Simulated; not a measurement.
Relaxed Mg2Si (antifluorite type, space group Fm-3m):

```
Mg2Si
1.0
    0.00000     6.36484     6.36484
    3.18242     0.00000     3.18242
    3.18242     3.18242     0.00000
Si Mg
2 4
Direct
  0.00000   0.00000   0.00000
  0.50000   0.00000   0.00000
  0.12500   0.25000   0.25000
  0.62500   0.25000   0.25000
  0.37500   0.75000   0.75000
  0.87500   0.75000   0.75000
```

Level of theory: PBE (plane waves to 420 eV, PAW, scalar-relativistic). k mesh 7×7×7 (Γ-centred), Fermi-Dirac smearing 0.05 eV. Mg2Si was relaxed with its symmetry unable to fall.

One atom of the cell was then moved (with its periodic images), all else fixed, and the forces (eV/Å) came out as:

```json
[
 {"atom": "Si1", "Fx": "0.041", "Fy": "-0.025", "Fz": "-0.041"},
 {"atom": "Si2", "Fx": "0.087", "Fy": "0.153", "Fz": "-0.087"},
 {"atom": "Mg3", "Fx": "0.034", "Fy": "0.051", "Fz": "-0.034"},
 {"atom": "Mg4", "Fx": "0.075", "Fy": "0.059", "Fz": "-0.075"},
 {"atom": "Mg5", "Fx": "-0.248", "Fy": "-0.217", "Fz": "0.248"},
 {"atom": "Mg6", "Fx": "0.012", "Fy": "-0.020", "Fz": "-0.012"}
]
```

**Question.** Which atom was moved, and by which vector (Å)?

**Answer.** Mg5, by (0.06, 0.06, -0.06), 0.11 Å in all.

(A displaced cell: forces are minus the slopes of the energy, force constants its curvatures, and phonons follow from these.)
